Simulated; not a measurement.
A run. Input:

Input:
```yaml
crystal:
  lattice:
    - [0.0, 2.04, 2.04]
    - [2.04, 0.0, 2.04]
    - [2.04, 2.04, 0.0]
  atoms:
    - { symbol: Au, position: [0.0, 0.0, 0.0] }
kpoints:
  mp_grid: { grid: [14, 14, 14] }
basis: { xc_grid: 2 }
hamiltonian:
  xc: pbe
  pseudopotentials: { kind: paw }
scf:
  occupations: { method: gaussian, width: 0.1 }
relax:
  f_tol: 0.02
  max_steps: 150
  cell: {}
output: { eigenvalues: true }
```

Output (shortened):

```
Pseudopotential: Au, paw, valence charge 19
Functional definition: PBE
Crystal: 1 atoms, lattice volume = 16.979 Å³
Basis set: ecut = 420 eV, 331 PW (Γ), exchange–correlation on 40×40×40 points (8 copies of the dense FFT grid, shifted against one another)
Bands: 14, of which v1, the nominal top of the filled ones, is band 10 counted from 1 (9 counted from 0)
Symmetry: 48 space group operations
Space group: Fm-3m (ITA 225), of the structure as read, at distance tolerance 2.6e-5 Å
k-points: 104 of 2744
SCF 1 converged in 6 iterations: F = -13149.299131 eV  dr2 = 3.33e-11
relax step   1: F+E_penalty+E_count = -13149.29913145 eV  Δ(F+E_penalty+E_count) = +0.000e0 eV  max|allowed force component| = 0.000e0 eV/Å  Δτ_max = 0.0000 Å  P = +9.343 GPa  Ω = 16.979 Å³  (6 SCF iters, dr2 threshold 1.00e-7 eV, accepted)
Crystal: 1 atoms, lattice volume = 19.586 Å³
Basis set: ecut = 420 eV, 387 PW (Γ), exchange–correlation on 40×40×40 points (8 copies of the dense FFT grid, shifted against one another)
SCF 2 converged in 6 iterations: F = -13149.273313 eV  dr2 = 7.07e-10
relax step   2: F+E_penalty+E_count = -13149.27331294 eV  Δ(F+E_penalty+E_count) = +2.582e-2 eV  max|allowed force component| = 0.000e0 eV/Å  Δτ_max = 0.0000 Å  P = -9.182 GPa  Ω = 19.586 Å³  energy of the carried Pulay correction = -8.904e-4 eV  (6 SCF …
Crystal: 1 atoms, lattice volume = 18.201 Å³
Basis set: ecut = 420 eV, 339 PW (Γ), exchange–correlation on 40×40×40 points (8 copies of the dense FFT grid, shifted against one another)
SCF 3 converged in 7 iterations: F = -13149.324060 eV  dr2 = 1.45e-13
relax step   3: F+E_penalty+E_count = -13149.32406040 eV  Δ(F+E_penalty+E_count) = -2.493e-2 eV  max|allowed force component| = 0.000e0 eV/Å  Δτ_max = 0.0000 Å  P = -1.779 GPa  Ω = 18.201 Å³  energy of the carried Pulay correction = -4.336e-4 eV  (7 SCF iters, accepted)
Crystal: 1 atoms, lattice volume = 17.965 Å³
SCF 4 converged in 4 iterations: F = -13149.325505 eV  dr2 = 7.32e-8
relax step   4: F+E_penalty+E_count = -13149.32550494 eV  Δ(F+E_penalty+E_count) = -1.445e-3 eV  max|allowed force component| = 0.000e0 eV/Å  Δτ_max = 0.0000 Å  P = -0.040 GPa  Ω = 17.965 Å³  energy of the carried Pulay correction = -3.521e-4 eV  (4 SCF …
Crystal: 1 atoms, lattice volume = 17.965 Å³
SCF 5 converged in 5 iterations: F = -13149.325810 eV  dr2 = 4.32e-13
relax step   5: F+E_penalty+E_count = -13149.32580985 eV  Δ(F+E_penalty+E_count) = -3.049e-4 eV  max|allowed force component| = 0.000e0 eV/Å  Δτ_max = 0.0000 Å  P = -0.054 GPa  Ω = 17.965 Å³  stress off target by 5.40e-2 GPa  SCF on the basis re-selected at …
Crystal: 1 atoms, lattice volume = 17.958 Å³
SCF 6 converged in 3 iterations: F = -13149.325813 eV  dr2 = 1.97e-9
relax step   6: F+E_penalty+E_count = -13149.32581333 eV  Δ(F+E_penalty+E_count) = -3.476e-6 eV  max|allowed force component| = 0.000e0 eV/Å  Δτ_max = 0.0000 Å  P =  0.000 GPa  Ω = 17.958 Å³  energy of the carried Pulay correction = +2.302e-6 eV  (3 SCF …
Crystal: 1 atoms, lattice volume = 17.958 Å³
SCF 7 converged in 4 iterations: F = -13149.325809 eV  dr2 = 8.15e-13
relax step   7: F+E_penalty+E_count = -13149.32580907 eV  Δ(F+E_penalty+E_count) = +4.253e-6 eV  max|allowed force component| = 0.000e0 eV/Å  Δτ_max = 0.0000 Å  P =  0.000 GPa  Ω = 17.958 Å³  stress off target by 7.04e-5 GPa  SCF on the basis re-selected at …
SCF converged after 4 iterations
Stability not checked: this state was not tested for a lower state beside it, because too few of the mixer's solves of this state at the end of the SCF gave a …
Free energy (F): -13149.325809 eV
Harris-Foulkes:  -13149.325809 eV  (|F-HF|=0.00e0)
Internal energy: -13149.324479 eV  (E = F + TS)
E sigma→0 (E₀):  -13149.325144 eV
Entropy (-TS):   -0.001330 eV (-1.330 meV/atom)
Fermi energy:    19.156413 eV
--- Per-component energies (eV) ---
  E_band       = -229.414430
  E_kinetic    = 604.088152
  E_local      = -1781.789046  (includes V_loc(G=0)·N_el)
  E_nonlocal   = 74.374426
  E_hartree    = 755.127146
  E_xc         = -227.659563
  E_vxc        = -274.756812  (∫ρ·V_xc dr)
  E_paw        = -9706.745052  (= ΣΔE_a)
  E_vpaw       = -361.586799  (= ΣTr[D̂ρ^β])
  E_aug_tail   = 0.001387  (compensation charges beyond the density's cutoff)
  E_ewald      = -2866.721929
  E_smearing   = -0.001330  (= −TS)
  E_closure    = 0.000000  (closes the sum)
  Σ components = -13149.325809   (vs F -13149.325809, Δ=0.00e0)
--- Forces (eV/Å), atoms counted from 1 ---
  atom   1  Au     0.00000000     0.00000000     0.00000000
  max |Σ_I F_I| component: 0.0 eV/Å
--- Stress (GPa, compression-positive) ---
       -0.000070       0.000000       0.000000
        0.000000      -0.000070       0.000000
        0.000000       0.000000      -0.000070
  P = ⅓ Tr σ = -0.0001 GPa (-0.001 kbar)
--- Band table (eV; the first three rows and the last of 104) ---
  k-point 0: bands = ["-86.0339", "-37.4005", "-37.4005", "-37.4005", "9.9040", "14.8105", "14.8105", "14.8105", "16.1966", "16.1966", "33.7623", "37.4648", "37.4648", "37.4648"]
  k-point 1: bands = ["-86.0335", "-37.4093", "-37.4018", "-37.4018", "10.0740", "14.7590", "14.8666", "14.8666", "16.1727", "16.1727", "33.9395", "36.3720", "37.6477", "37.6477"]
  k-point 2: bands = ["-86.0322", "-37.4341", "-37.4056", "-37.4056", "10.5605", "14.6462", "14.9962", "14.9962", "16.1431", "16.1431", "33.8005", "34.7768", "38.1271", "38.1271"]
  k-point 103: bands = ["-86.0220", "-37.5306", "-37.5083", "-37.4701", "13.5846", "14.0087", "14.8340", "16.1571", "17.5917", "23.7228", "24.4961", "26.2018", "28.3613", "40.5284"]
--- Relaxed structure (5 steps of the walk, 4 accepted, 2 SCFs on fresh bases) ---
  F+E_penalty+E_count = -13149.32580907 eV   max|allowed force component| = 0.000e0 eV/Å   (the final SCF, on the basis selected at the relaxed cell)
  cell:  # Å, volume = 17.9576 Å³
    - [0.0, 2.0784506495324866, 2.0784506495324866]
    - [2.0784506495324866, 0.0, 2.0784506495324866]
    - [2.0784506495324866, 2.0784506495324866, 0.0]
  atoms:
    - { symbol: Au, position: [0.0, 0.0, 0.0] }
```

Cost: around 14 core-seconds (rough) on shared cores.

Symmetry was held in the PBE relaxation. Scalar-relativistic: spin–orbit coupling is off unless named, which matters more the heavier the elements.

Potentials: the later of the program's two PAW sets.

The program is a plane-wave DFT code.
